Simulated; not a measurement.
Input:

Si₃Ge:
```xyz
4
Lattice="3.8811 0.0000 0.0000 0.0000 3.8811 0.0000 0.0000 0.0000 5.4782" Properties=species:S:1:pos:R:3 pbc="T T T"
Si     1.9406     0.0000     4.1370
Si     0.0000     0.0000     0.0000
Si     0.0000     1.9406     1.3412
Ge     1.9406     1.9406     2.7391
```

This is the PBEsol-relaxed structure. Cartesian axes are those of the cell as given.

Q: All from the unnamed program at the PBEsol level (PAW), unless another level is named. Estimate the electron effective mass with spin–orbit coupling.

A: 0.18, 0.40, 0.40 mₑ (principal values).

Q: Next, the hole effective mass, band 1 of 2 at the edge?

A: 2.3 along x, 0.25 along z (mₑ).

Q: Give the conduction-band minimum.

A: at M.

Q: Give the valence-band maximum.

A: at Γ.

Q: Predict the weight of the conduction-edge state by species (Voronoi cells).

A: Si 83 %, Ge 17 %.

Space group P-4m2. The start of the workflow was typed in or built on a structure type; neither database checked (COD, Materials Project) lists it. Its standing as an ambient phase is unchecked. The PBEsol relaxation kept the symmetry of its start; of distortions, only those at the zone centre were tested. Scalar-relativistic: spin–orbit coupling is off unless named, which matters more the heavier the elements.

Potentials: the earlier of the program's two PAW sets. The files were generated under PBE; for other functionals the program regenerates the frozen cores, and for LDA and PBEsol the local potential too.

Edges and masses are those of Kohn–Sham bands, whose gap is no quasiparticle gap.
